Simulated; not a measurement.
## HfW$_{2}$ in the program, settings compared

Launch command:

```bash
dft run input.yaml --threads 1 --pin off --max-ram 2560MiB --backend cpu --events-out ev --progress --plain --runs-dir out
```

Input:

```yaml
crystal:
  lattice:
    - [0.0, 3.831385, 3.831385]
    - [3.831385, 0.0, 3.831385]
    - [3.831385, 3.831385, 0.0]
  atoms:
    - { symbol: W, position: [0.625, 0.625, 0.625] }
    - { symbol: W, position: [0.125, 0.625, 0.625] }
    - { symbol: W, position: [0.625, 0.625, 0.125] }
    - { symbol: W, position: [0.625, 0.125, 0.625] }
    - { symbol: Hf, position: [0.0, 0.0, 0.0] }
    - { symbol: Hf, position: [0.25, 0.25, 0.25] }
  symmetry: { tolerance: 0.0003 }
kpoints:
  mp_grid: { grid: [4, 4, 4], shift: [0, 0, 0] }
magnetization:
  spin_polarized: false
scf:
  occupations: { method: fermi_dirac, width: 0.0118 }
hamiltonian:
  pseudopotentials: { kind: paw }
  xc: pbe
basis:
  ecutwfc: 420
output:
  forces: true
  stress: true
  eigenvalues: true
```

Origin of the cell: a known structure type with other elements, at an estimated volume, so it need not be a known compound.

Output of this run (shortened):

```
Pseudopotentials: kind: paw
Pseudopotential: W, paw, valence charge 14, recommended cutoff 420 eV (normal), W.paw
Pseudopotential: Hf, paw, valence charge 26, recommended cutoff 420 eV (normal), Hf.paw
Functional definition: PBE
  exchange = pbe_x(kappa = kappa, mu = beta*pi^2/3)
  correlation = pbe_c(beta = beta)
Crystal: 6 atoms, lattice volume = 112.486 Å³
Basis set: ecut = 420 eV, 2133 PW (Γ), exchange–correlation on 80×80×80 points (8 copies of the dense FFT grid, shifted against one another)
Bands: 65, of which v1, the nominal top of the filled ones, is band 54 counted from 1 (53 counted from 0)
Symmetry: 48 space group operations
Space group: Fd-3m (ITA 227), of the structure as read, at distance tolerance 1.4e-3 Å
k-points: 8 of 64
[… 4 lines left out …]
Initial density: superposition of atomic densities (neutral atoms: chi_scale 0, normalization atom), corrected by the library's trained network
Functional: x = pbe(κ = 0.804, μ = 0.219515), c = pbe(β = 0.066725)
SCF iter   1: F=—  HF=-72983.090108 eV  Δρ=2.98e-3  dr2=9.38e-3  defer=1
SCF iter   2: F=—  HF=-72983.089138 eV  Δρ=1.70e-3  dr2=2.78e-3  defer=14
SCF iter   3: F=—  HF=-72983.088987 eV  Δρ=1.79e-4  dr2=2.93e-5  defer=7
SCF iter   4: F=—  HF=-72983.088974 eV  Δρ=1.01e-4  dr2=9.51e-6  defer=7
SCF iter   5: F=—  HF=-72983.088965 eV  Δρ=2.29e-5  dr2=7.91e-7  defer=7
SCF iter   6: F=-72983.088965 eV  HF=-72983.088965 eV  Δρ=7.96e-6  dr2=5.25e-8
SCF 1 converged in 6 iterations: F = -72983.088965 eV  dr2 = 5.25e-8
SCF converged after 6 iterations
Free energy (F): -72983.088965 eV
Harris-Foulkes:  -72983.088965 eV  (|F-HF|=1.30e-8)
Internal energy: -72983.088960 eV  (E = F + TS)
E sigma→0 (E₀):  -72983.088962 eV
Entropy (-TS):   -0.000004 eV (-0.001 meV/atom)
Fermi energy:    20.025872 eV
--- Per-component energies (eV) ---
  E_band       = -341.337650
  E_kinetic    = 2633.283703
  E_local      = -13229.935392  (includes V_loc(G=0)·N_el)
  E_nonlocal   = -2485.313266
  E_hartree    = 5936.010874
  E_xc         = -1663.269011
  E_vxc        = -1481.542717  (∫ρ·V_xc dr)
  E_paw        = -48103.157392  (= ΣΔE_a)
  E_vpaw       = 2350.154161  (= ΣTr[D̂ρ^β])
  E_aug_tail   = -0.000206  (compensation charges beyond the density's cutoff)
  E_ewald      = -16070.708270
  E_smearing   = -0.000004  (= −TS)
  Σ components = -72983.088965   (vs F -72983.088965, Δ=0.00e0)
--- Forces (eV/Å), atoms counted from 1 ---
  atom   1  W      0.000000    -0.000000     0.000000
  atom   2  W      0.000000    -0.000000     0.000000
  atom   3  W      0.000000    -0.000000    -0.000000
  atom   4  W      0.000000    -0.000000    -0.000000
  atom   5  Hf     0.000000    -0.000000     0.000000
  atom   6  Hf     0.000000     0.000000    -0.000000
  max |Σ_I F_I| component: 1.04e-17 eV/Å
--- Stress (GPa, compression-positive) ---
       -4.115455      -0.000000      -0.000000
       -0.000000      -4.115455       0.000000
        0.000000       0.000000      -4.115455
  P = ⅓ Tr σ = -4.1155 GPa (-41.155 kbar)
```

The same input was run again with these changes:

1. `scf.initial_density.chi_scale` default → 0.1
2. `scf.eigensolver.kind` default → davidson; `basis.precision` default → f64; `scf.n_extra_bands` default → 4; `scf.occupations.method` fermi_dirac → cold; `scf.occupations.width` 0.0118 → 0.005
3. `scf.lower_state_search` default → light; `kpoints.mp_grid.grid` [4, 4, 4] → [1, 1, 1]
4. `scf.algorithm` default → density_mixing; `scf.occupations.method` fermi_dirac → methfessel_paxton; `scf.occupations.width` 0.0118 → 0.005; `scf.n_extra_bands` default → 8

```
 run        end  SCF iterations  P (GPa)  max force component (eV/Å)  gap on mesh (eV)  moment (μB)  ΔE(σ→0) (meV/atom)
base  converged               6    -4.12                       0.000              none            –                   0
   1  converged              10    -4.12                       0.000              none            –                0.00
   2  converged               8    -4.12                       0.000              none            –                0.00
   3  converged               9   -10.26                       0.000                 –            –              739.40
   4  converged               7    -4.12                       0.000              none            –                0.00
```

Energies are compared only where functional, datasets, charge and starting cell are the same.

Not properties of the system: run 3 (too coarse or loose: `kpoints.mp_grid.grid` = [1, 1, 1]).

Caveats of the base run: no moments, though an odd count or open d shells may carry them; no spin-orbit coupling, though heavy elements are present; the k mesh is coarse if the cell is a metal.

The base run ran for 3.5 s on 1 thread of Intel(R) Xeon(R) CPU @ 2.80GHz (Skylake/Cascade Lake) (shared host), peak memory 0.47 GiB, from the program's own first density.
